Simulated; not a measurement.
A comparison from first-principles data. A quarter-wave layer cancels reflection when its index is the square root of the substrate's.

The reference row is Si. The reference is the substrate, in air, at normal incidence and 1064 nm. Its own row shows the bare surface.

Where the numbers come from: ε∞: LDA, linear response, mean over directions (which differ by under 30 %); gap: HSE06, on its own or a semilocal cell. Cells of the HSE06 gaps: the PBEsol cell for monoclinic HfO2, 4H-ZnO; the r²SCAN cell for β-Ga2O3; its own cell for Si, ZnSnO3.

Model phases, started by placing the elements on a structure type or from a typed cell, with no claim that they are known: 4H-ZnO. Runs started from generated or typed cells of the structure named: β-Ga2O3 (for some of its values); Si. Spin–orbit coupling is left out unless named; it moves the gap of monoclinic HfO2, β-Ga2O3, ZnSnO3 by under 0.05 eV. By their computed gaps these absorb at this wavelength, so their figures hold only nominally: Si.

Model: n = √ε∞; thickness = λ/4n; R = ((n_s − n²)/(n_s + n²))², n_s the substrate's index.

```
crystal                         ε∞  E_g (eV)      n  quarter wave (nm)  reflectance (%)
----------------------------  ----  --------  -----  -----------------  ---------------
monoclinic HfO2               4.98      5.67  2.232                119              2.4
β-Ga2O3                       4.08      4.18  2.020                132             0.31
Si (diamond type), reference  13.3      1.14  3.647                 73               32
4H-ZnO                        5.22      2.47    [?]                [?]              [?]
ZnSnO3 (R3c)                  4.80      3.19    [?]                [?]              [?]
```

Task: Some entries are withheld; supply them.

Result: 
- ZnSnO3: n = √4.80 = 2.191; quarter wave: 1064/(4 × 2.191) = 121 nm; R = 100 × ((3.647 − 2.191²)/(3.647 + 2.191²))² = 1.9 %.
- 4H-ZnO: n = √5.22 = 2.285; quarter wave: 1064/(4 × 2.285) = 116 nm; R = 100 × ((3.647 − 2.285²)/(3.647 + 2.285²))² = 3.2 %.

Ranking by reflectance, lowest first: β-Ga2O3 (0.31 ± 0.67) ≈ ZnSnO3 (1.9 ± 1.6) ≈ monoclinic HfO2 (2.4 ± 1.8) ≈ 4H-ZnO (3.2 ± 2.1). The ± follows from allowances picked for this note (ε∞ 12 %, 0.075 % on the figure itself), carried to first order and added in quadrature, each row's own inputs moving alone; ≈ joins neighbours closer than their two ± added in quadrature.

The ideal index is √3.647 = 1.91.

ε∞ is the long-wavelength electronic value; dispersion raises indices towards the gap. Anisotropic crystals enter by their mean, and deposited films are often less dense. Where several phases of a formula are at hand, those over 0.1 eV/atom above the lowest were not drawn (by r²SCAN where it compared them, else by the largest value; a layered or molecular lowest phase counts only with a dispersion term); other phases could lie lower still. Crystals of Pb, Bi, Tl or Hg, those whose gap spin–orbit coupling moves by over 0.3 eV, and those of Te, I or Sb with no such test at hand were not drawn. Rows are a sample, mostly of low-index crystals, kept where two or more cut the reflection markedly; agreement with measurement did not enter. Limits of the draw: gap over 0.6 eV, ε∞ under 5.5 but for familiar substrates; for ε, a gap over 0.5 eV at its level, values under 300, no layered crystals; no unfamiliar magnets, and cubic perovskites only if shown or known to be stable. As a rule kept out of such tables: 4f compounds, open-shell compounds run without a Hubbard term, cells found unstable in the tests at hand, cells close to a higher symmetry, and runs set to a pressure or over 12 % in volume from the crystal's fullest run.
